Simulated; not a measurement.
A plane-wave DFT run (scalar-relativistic PAW potentials unless the input names others): input and command.

```yaml
crystal:
  lattice:
    - [8.8570461853, 0.0, -0.1396703102]
    - [0.0, 3.6054673371, 0.0]
    - [-0.178330595, 0.0, 11.2267819072]
  atoms:
    - { symbol: Mg, position: [0.1754857993, 0.25, 0.0134112452] }
    - { symbol: Mg, position: [0.3085586976, 0.75, 0.5133395389] }
    - { symbol: Mg, position: [0.6753447704, 0.25, 0.4783914367] }
    - { symbol: Mg, position: [0.8155953955, 0.75, 0.9828295387] }
    - { symbol: H, position: [0.1860929137, 0.75, 0.7330984189] }
    - { symbol: H, position: [0.8091203682, 0.25, 0.2685695086] }
    - { symbol: H, position: [0.69180577, 0.75, 0.7608228608] }
    - { symbol: H, position: [0.049202462, 0.75, 0.6384803059] }
    - { symbol: H, position: [0.9443021925, 0.25, 0.3667778165] }
    - { symbol: H, position: [0.5564191609, 0.75, 0.8512747196] }
    - { symbol: Cl, position: [0.3254164161, 0.75, 0.9288818289] }
    - { symbol: Cl, position: [0.1814064257, 0.25, 0.4010579636] }
    - { symbol: Cl, position: [0.8069671054, 0.75, 0.5970941348] }
    - { symbol: Cl, position: [0.7017124541, 0.25, 0.0937460707] }
    - { symbol: Cl, position: [0.0579789108, 0.75, 0.129840943] }
    - { symbol: Cl, position: [0.4612762217, 0.25, 0.6264031848] }
    - { symbol: Cl, position: [0.5265660216, 0.75, 0.3717613448] }
    - { symbol: Cl, position: [0.9666523937, 0.25, 0.870658047] }
    - { symbol: O, position: [0.1599073549, 0.75, 0.6482189901] }
    - { symbol: O, position: [0.8336820783, 0.25, 0.3545307999] }
    - { symbol: O, position: [0.6661593389, 0.75, 0.8456373483] }
basis:
  ecutwfc: 420
  ecutrho_ratio: 1
kpoints:
  mp_grid: { grid: [2, 6, 2] }
hamiltonian:
  xc: pbe
  dispersion: d3bj
scf:
  occupations: { method: gaussian, width: 0.02 }
  max_iter: 60
output:
  forces: true
  eigenvalues: true
  stress: true
```

```bash
dft run input.yaml --threads 4 --pin off --max-ram 9216MiB --backend cpu --events-out ev --progress --plain --runs-dir out
```

Abridged log:
```
Pseudopotentials: kind: paw
Pseudopotential: Mg, paw, valence charge 10, recommended cutoff 420 eV (normal)
Pseudopotential: H, paw, valence charge 1, recommended cutoff 420 eV (normal)
Pseudopotential: Cl, paw, valence charge 7, recommended cutoff 420 eV (normal)
Pseudopotential: O, paw, valence charge 6, recommended cutoff 420 eV (normal)
Functional definition: PBE
Crystal: 21 atoms, lattice volume = 358.424 Å³
Basis set: ecut = 420 eV, 6953 PW (Γ), exchange–correlation on 96×40×120 points (8 copies of the dense FFT grid, shifted against one another)
Bands: 81, of which v1, the nominal top of the filled ones, is band 60 counted from 1 (59 counted from 0)
Symmetry: 2 space group operations
Space group: Pm (ITA 6), of the structure as read, at distance tolerance 7.1e-5 Å
k-points: 16 of 24
Initial density: superposition of atomic densities (neutral atoms: chi_scale 0, normalization atom), corrected by the library's trained network
Initial wavefunctions: pseudopotential atomic-orbital guess
Functional: x = pbe(κ = 0.804, μ = 0.21951497), c = pbe(β = 0.06672455)
SCF iter   1: F=—  HF=-18158.490066 eV  |F-HF|=—  |Δ(HF+E_count)|=         —  Δρ=3.32e-3  dr2=3.63e-2  ethr=1.77e-3  ⟨swp⟩=7.2  Hψ=6116  notcnv=0  defer=94
SCF iter   2: F=—  HF=-18158.488074 eV  |F-HF|=—  |Δ(HF+E_count)|=   1.99e-3  Δρ=1.34e-3  dr2=3.50e-3  ethr=3.02e-5  ⟨swp⟩=2.9  Hψ=2368  notcnv=0  defer=241
SCF iter   3: F=—  HF=-18158.490411 eV  |F-HF|=—  |Δ(HF+E_count)|=   2.34e-3  Δρ=5.75e-4  dr2=6.05e-4  ethr=2.92e-6  ⟨swp⟩=2.0  Hψ=1854  notcnv=0  defer=49
automatic band count: iteration 3 solves 69 bands in place of 81: the levels show a gap, and the empty bands left out lie too high to hold charge; the band table lists the bands solved (type scf.n_extra_bands for more)
SCF iter   4: F=—  HF=-18158.491409 eV  |F-HF|=—  |Δ(HF+E_count)|=   9.98e-4  Δρ=1.06e-4  dr2=3.35e-5  ethr=5.05e-7  ⟨swp⟩=2.0  Hψ=1850  notcnv=0  defer=49
SCF iter   5: F=—  HF=-18158.492710 eV  |F-HF|=—  |Δ(HF+E_count)|=   1.30e-3  Δρ=2.00e-4  dr2=9.62e-5  ethr=2.79e-8  ⟨swp⟩=3.5  Hψ=2788  notcnv=0  defer=49
SCF iter   6: F=—  HF=-18158.492696 eV  |F-HF|=—  |Δ(HF+E_count)|=   1.39e-5  Δρ=1.22e-4  dr2=3.29e-5  ethr=2.79e-8  ⟨swp⟩=2.0  Hψ=1728  notcnv=0  defer=49
SCF iter   7: F=—  HF=-18158.492691 eV  |F-HF|=—  |Δ(HF+E_count)|=   4.51e-6  Δρ=3.65e-5  dr2=3.92e-6  ethr=2.74e-8  ⟨swp⟩=2.0  Hψ=1679  notcnv=0  defer=49
SCF iter   8: F=—  HF=-18158.492691 eV  |F-HF|=—  |Δ(HF+E_count)|=   5.98e-7  Δρ=1.13e-5  dr2=2.66e-7  ethr=3.27e-9  ⟨swp⟩=2.4  Hψ=1774  notcnv=0  defer=49
SCF iter   9: F=-18158.492691 eV  HF=-18158.492691 eV  |F-HF|=4.63e-9  |Δ(HF+E_count)|=   3.20e-8  Δρ=2.18e-6  dr2=1.33e-8  ethr=8.33e-11  ⟨swp⟩=12.1  Hψ=4895  notcnv=0
SCF 1 converged in 9 iterations: F = -18158.492691 eV  dr2 = 1.33e-8
SCF converged after 9 iterations
Free energy (F): -18158.492691 eV
Harris-Foulkes:  -18158.492691 eV  (|F-HF|=4.63e-9)
Internal energy: -18158.492691 eV  (E = F + TS)
E sigma→0 (E₀):  -18158.492691 eV
Fermi energy:    3.449513 eV
  E_disp       = -2.867902  (pairwise vdW)
--- Forces (eV/Å), atoms counted from 1 ---
  atom   1  Mg     0.00844296     0.00000000     0.04187507
  atom   2  Mg     0.08601126     0.00000000     0.00443547
  atom   3  Mg    -0.09768093     0.00000000     0.03637116
  atom   4  Mg    -0.00801123     0.00000000    -0.08988287
  atom   5  H     -0.01197232     0.00000000    -0.15112874
  atom   6  H      0.02668546     0.00000000     0.15121830
  atom   7  H     -0.03500618     0.00000000     0.11776334
  atom   8  H      0.15663838     0.00000000     0.03428606
  atom   9  H     -0.13499635     0.00000000     0.00570251
  atom  10  H      0.17050117     0.00000000     0.00475978
  atom  11  Cl    -0.04104104     0.00000000    -0.02792121
  atom  12  Cl    -0.02807162     0.00000000     0.03997192
  atom  13  Cl     0.01734591     0.00000000    -0.02157839
  atom  14  Cl     0.03825340     0.00000000    -0.04979545
  atom  15  Cl     0.02520999     0.00000000     0.04815765
  atom  16  Cl     0.02301481     0.00000000     0.02864726
  atom  17  Cl    -0.01251293     0.00000000    -0.03214834
  atom  18  Cl     0.01287183     0.00000000     0.00769472
  atom  19  O     -0.11439118     0.00000000     0.17555984
  atom  20  O      0.17025161     0.00000000    -0.22352222
  atom  21  O     -0.24957986     0.00000000    -0.09828061
--- Stress (GPa, compression-positive) ---
        2.120737       0.000000      -0.006246
        0.000000       2.685452       0.000000
       -0.006245       0.000000       2.099119
  P = ⅓ Tr σ = 2.3018 GPa (23.018 kbar)
```

**Question.** What is wrong with this input?

**Answer.** The fault is a density cutoff too low for products of the waves, which reach up to 4 times the waves' cutoff (basis.ecutrho_ratio: not typed → 1, the first being the value of the sound run). Setting it back cures it. The log, from which this was withheld above, says: «Warning: basis.ecutrho_ratio = 1 (ecutrho = 420 eV) is below the records' recommended 1680 eV» «settings of this run that can trade accuracy for cost: basis.ecutrho_ratio < 4. Do not mix this run's numbers with those of runs without the same settings; the input reference describes each key» The run converged all the same, with an energy at zero smearing 118 meV/atom below the reference's, pressure 2.30 GPa, largest force 0.281 eV/Å, gap on the mesh 4.86 eV, so convergence alone doesn't show that an input is right. A reference run on usual settings, whose relaxation ended at this geometry, converged, and the end of its own relaxation has pressure -0.01 GPa, largest force 0.010 eV/Å, gap on the mesh 4.96 eV.

The run took 5.7 s on 4 threads of Intel(R) Xeon(R) 6975P-C (Granite Rapids) (shared host), peak memory 0.92 GiB.